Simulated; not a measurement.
Input:

Input:
```yaml
crystal:
  lattice:
    - [3.6060177334, 0.0, 0.0]
    - [-1.8030088667, 3.1229029637, 0.0]
    - [0.0, 0.0, 5.7677220271]
  atoms:
    - { symbol: Hf, position: [0.0, 0.0, 0.0] }
    - { symbol: S, position: [0.6666666667, 0.3333333333, 0.7475373646] }
    - { symbol: S, position: [0.3333333333, 0.6666666667, 0.2524626354] }
kpoints:
  mp_grid: { grid: [9, 9, 5] }
  band_path:
    path:
      - [[0.0, 0.0, 0.0], [0.5, 0.0, 0.0], [0.3333333333, 0.3333333333, 0.0], [0.0, 0.0, 0.0], [0.0, 0.0, 0.5], [0.5, 0.0, 0.5], [0.3333333333, 0.3333333333, 0.5], [0.0, 0.0, 0.5]]  # Γ-M-K-Γ-A-L-H-A
      - [[0.5, 0.0, 0.5], [0.5, 0.0, 0.0]]  # L-M
      - [[0.3333333333, 0.3333333333, 0.5], [0.3333333333, 0.3333333333, 0.0]]  # H-K
      - [VBM, CBM]
    npoints: 12
basis: { xc_grid: 2 }
hamiltonian:
  xc: pbe
  dispersion: d3bj
  pseudopotentials: { kind: paw }
scf:
  n_extra_bands: 8
  convergence: { dr2_threshold: 0.0000000001 }
  occupations: { method: fixed }
checkpoint: { write: static.run }
output:
  forces: true
  stress: true
  eigenvalues: true
  cutoff_correction: 700 eV
  dos:
    e_range: [-15.0, 12.0]
    de: 0.05
    nscf_kmesh: { grid: [13, 13, 7] }
    projected: { site_lists: { cell: [Hf, S] } }
```

Output (shortened):

```
Pseudopotential: Hf, paw, valence charge 26
Pseudopotential: S, paw, valence charge 6
Functional definition: PBE
Crystal: 3 atoms, lattice volume = 64.952 Å³
Basis set: ecut = 420 eV, 1243 PW (Γ), exchange–correlation on 50×50×80 points (8 copies of the dense FFT grid, shifted against one another)
Bands: 27, of which v1, the nominal top of the filled ones, is band 19 counted from 1 (18 counted from 0)
Symmetry: 12 space group operations
Space group: P-3m1 (ITA 164), of the structure as read, at distance tolerance 4.0e-5 Å
k-points: 50 of 405
SCF iter   1: F=—  HF=-17531.163486 eV  |F-HF|=—  |Δ(HF+E_count)|=         —  Δρ=1.39e-3  dr2=5.26e-4  ethr=1.77e-3  ⟨swp⟩=4.9  Hψ=4957  notcnv=0  defer=290
preconditioner: auto → Resta (q_TF=auto, 2.495 Å⁻¹)
SCF iter   2: F=—  HF=-17531.163060 eV  |F-HF|=—  |Δ(HF+E_count)|=   4.27e-4  Δρ=8.47e-4  dr2=2.35e-4  ethr=1.38e-6  ⟨swp⟩=2.6  Hψ=2823  notcnv=0  defer=297
SCF iter   3: F=—  HF=-17531.163397 eV  |F-HF|=—  |Δ(HF+E_count)|=   3.38e-4  Δρ=2.64e-4  dr2=1.51e-4  ethr=6.19e-7  ⟨swp⟩=2.0  Hψ=1904  notcnv=0  defer=297
SCF iter   4: F=—  HF=-17531.163373 eV  |F-HF|=—  |Δ(HF+E_count)|=   2.46e-5  Δρ=1.02e-4  dr2=2.11e-5  ethr=3.98e-7  ⟨swp⟩=1.3  Hψ=1274  notcnv=0  defer=127
SCF iter   5: F=—  HF=-17531.163467 eV  |F-HF|=—  |Δ(HF+E_count)|=   9.45e-5  Δρ=3.00e-5  dr2=5.56e-7  ethr=5.56e-8  ⟨swp⟩=2.0  Hψ=1543  notcnv=0  defer=103
SCF iter   6: F=—  HF=-17531.163470 eV  |F-HF|=—  |Δ(HF+E_count)|=   3.23e-6  Δρ=2.63e-5  dr2=9.75e-7  ethr=1.46e-9  ⟨swp⟩=2.0  Hψ=2199  notcnv=0  defer=101
SCF iter   7: F=—  HF=-17531.163470 eV  |F-HF|=—  |Δ(HF+E_count)|=   1.00e-7  Δρ=7.97e-6  dr2=6.48e-8  ethr=1.46e-9  ⟨swp⟩=2.0  Hψ=1974  notcnv=0  defer=101
SCF iter   8: F=—  HF=-17531.163470 eV  |F-HF|=—  |Δ(HF+E_count)|=   6.45e-8  Δρ=1.68e-6  dr2=2.41e-9  ethr=1.70e-10  ⟨swp⟩=2.5  Hψ=2097  notcnv=0  defer=101
SCF iter  10: F=-17531.163470 eV  HF=-17531.163470 eV  |F-HF|=3.64e-12  |Δ(HF+E_count)|=  2.91e-11  Δρ=1.09e-7  dr2=7.37e-12  ethr=1.00e-12  ⟨swp⟩=9.3  Hψ=6644  notcnv=0
SCF 1 converged in 10 iterations: F = -17531.163470 eV  dr2 = 7.37e-12
NSCF: frozen V_eff on 34 k-points
NSCF: frozen V_eff on 34 k-points
NSCF: frozen V_eff on 34 k-points
NSCF: frozen V_eff on 34 k-points
NSCF: frozen V_eff on 26 k-points
NSCF: frozen V_eff on 11 k-points
NSCF: frozen V_eff on 11 k-points
NSCF: frozen V_eff on 20 k-points
NSCF: frozen V_eff on 7 k-points
NSCF: frozen V_eff on 17 k-points
NSCF: frozen V_eff on 10 k-points
NSCF: frozen V_eff on 7 k-points
NSCF: frozen V_eff on 8 k-points
NSCF: frozen V_eff on 124 k-points
NSCF: frozen V_eff on 126 k-points
SCF converged after 10 iterations
Free energy (F): -17531.163470 eV
Harris-Foulkes:  -17531.163470 eV  (|F-HF|=3.64e-12)
Internal energy: -17531.163470 eV  (E = F + TS)
E sigma→0 (E₀):  -17531.163470 eV
Estimated correction to a cutoff of 700 eV: -0.002305 eV
Fermi energy:    9.665312 eV
--- Per-component energies (eV) ---
  E_band       = -190.493549
  E_kinetic    = 635.155381
  E_local      = -8012.881307  (includes V_loc(G=0)·N_el)
  E_nonlocal   = -1186.764780
  E_hartree    = 3700.154441
  E_xc         = -494.425993
  E_vxc        = -441.245455  (∫ρ·V_xc dr)
  E_paw        = -8127.523108  (= ΣΔE_a)
  E_vpaw       = 1414.933756  (= ΣTr[D̂ρ^β])
  E_aug_tail   = 0.000002  (compensation charges beyond the density's cutoff)
  E_ewald      = -4043.855523
  E_disp       = -1.022584  (pairwise vdW)
  E_smearing   =  0.000000  (= −TS)
  E_closure    = 0.000000  (closes the sum)
  Σ components = -17531.163470   (vs F -17531.163470, Δ=0.00e0)
  [band-id]    e_kinetic+e_local+e_nonlocal+2·e_hartree+e_vxc+e_vpaw+e_augmentation_tail = -190.493520   (vs E_band -190.493549, Δ=2.85e-5)
--- Forces (eV/Å), atoms counted from 1 ---
  atom   1  Hf     0.00000000     0.00000000     0.00000000
  atom   2  S      0.00000000     0.00000000    -0.00104266
  atom   3  S      0.00000000     0.00000000     0.00104266
  max |Σ_I F_I| component: 4.34e-19 eV/Å
--- Stress (GPa, compression-positive) ---
        0.007753       0.000000       0.000000
        0.000000       0.007753       0.000000
        0.000000       0.000000       0.004422
  P = ⅓ Tr σ = 0.0066 GPa (0.066 kbar)
--- Band table (eV; the first three rows and the last of 50) ---
  k-point 0: bands = ["-52.4517", "-21.1433", "-21.0278", "-21.0278", "-3.6861", "-2.5825", "-2.4094", "-2.3903", "-2.3903", "-2.3805", "-2.3805", "-2.3694", "-1.6820", "4.5861", "6.7564", "6.7564", "9.4877", "9.4877", "9.6653", "11.5155", "11.5155", …
  k-point 1: bands = ["-52.4517", "-21.1434", "-21.0278", "-21.0278", "-3.6001", "-2.6095", "-2.4094", "-2.3903", "-2.3903", "-2.3804", "-2.3804", "-2.3694", "-1.8159", "4.9304", "6.7750", "6.7750", "8.9782", "9.4244", "9.4244", "11.4962", "11.4962", …
  k-point 2: bands = ["-52.4517", "-21.1436", "-21.0278", "-21.0278", "-3.4161", "-2.6980", "-2.4094", "-2.3904", "-2.3904", "-2.3804", "-2.3804", "-2.3694", "-2.0245", "5.7105", "6.8063", "6.8063", "7.8256", "9.3246", "9.3246", "11.4643", "11.4643", …
  k-point 49: bands = ["-52.4436", "-21.1717", "-21.1717", "-21.0968", "-2.5036", "-2.5036", "-2.3970", "-2.3965", "-2.3887", "-2.3887", "-2.3737", "-1.9130", "-1.9130", "5.7415", "5.7415", "5.7629", "7.2745", "7.6667", "7.6667", "12.3508", "12.8538", …
```

Cost: around 40 core-seconds (rough) on shared cores.

The cell was relaxed with PBE+D3(BJ) under the symmetry of its start; phonons on a q-mesh show no instability. The run is not spin-polarised. Spin–orbit coupling is left out wherever it is not named.

Potentials: the later of the program's two PAW sets.

The program is a plane-wave DFT code.
